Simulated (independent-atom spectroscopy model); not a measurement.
# Neutron scattering length density of ZrV₂

Material: ZrV₂, density 6.231 g/cm³ (from a cell in the Crystallography Open Database). Computed from tabulated neutron scattering lengths and cross sections; absorption goes as the wavelength, and magnetic scattering is left out.

Wavelength 10 Å.

- Scattering length density: 1.22 × 10⁻⁶ Å⁻²
- Critical q: 0.00783 Å⁻¹
- Absorption coefficient: 1.12 cm⁻¹
- Incoherent coefficient: 0.198 cm⁻¹
- N × coherent cross section (no crystal structure): 0.126 cm⁻¹
- 1/e length, absorption and incoherent: 7.60 mm
- X-ray scattering length density at Cu Kα (rₑNΣf₁, Henke): 47.1 × 10⁻⁶ Å⁻²
